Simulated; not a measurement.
Pa3Fe (antiAuCu3 structure)

The computed numbers are results of PBEsol, scalar-relativistic (collinear spin) in a plane-wave PAW code at 420 eV, 8×8×8 k-mesh, Gaussian smearing of 0.05 eV. The datasets are the program's generated set soft_2.

```
Pa Fe
1.0
     4.36599    0.00000    0.00000
     0.00000    4.36599    0.00000
     0.00000    0.00000    4.36599
Pa Fe
3 1
Cartesian
  0.0000 2.1830 2.1830
  2.1830 2.1830 0.0000
  2.1830 0.0000 2.1830
  0.0000 0.0000 0.0000
```

The start was a prototype's sites filled with these elements, not a measured cell.

Magnetic state: ferromagnetic, site spin moments Pa 0.09; Fe 2.22 μB.

The cell has space group Pm-3m (read at 0.01 Å). In it the stress is 0.00, 0.00, 0.00, 0.00, 0.00, 0.00 GPa and the largest force component 0.000 eV/Å. Each change below starts from this cell, without further relaxation. Stress is in GPa, positive in compression, in the order xx, yy, zz, yz, xz, xy; energies are counted from the cell above and are free energies with the smearing's entropy, which match forces and stress in a metal.

Q: What happens when atom 1 (Pa) is moved by 0.08 Å along y?

A: The energy changes by 5.1 meV per cell, and the force on it along the shift is -0.126 eV/Å (−F/u = 1.57 eV/Å²). Stress: -0.12, 0.02, 0.06, 0.00, 0.00, 0.00. Spin moments: Pa 0.07, 0.09, 0.08; Fe 2.19 μB.
```
atom  Fx (eV/Å)      Fy     Fz
 Pa1      0.000  -0.126  0.000
 Pa2      0.000  -0.219  0.000
 Pa3      0.000   0.242  0.000
 Fe4      0.000   0.103  0.000
```
In a harmonic crystal the energy would rise by −½F·u = ½ × 1.57 × 0.08² eV = 5.0 meV, which matches.

No spin–orbit coupling, a notable omission for heavy elements. The run wasn't fully tested for a lower electronic state. Site moments are of spin, integrated over atomic spheres. No antiparallel order was tried.

Timing: of two timed runs behind this (PBEsol single point; inputs of 4 atoms), the shorter needed 32 s of wall time and the longer 47 s, on 4 threads (processor not recorded). The program was a development build.
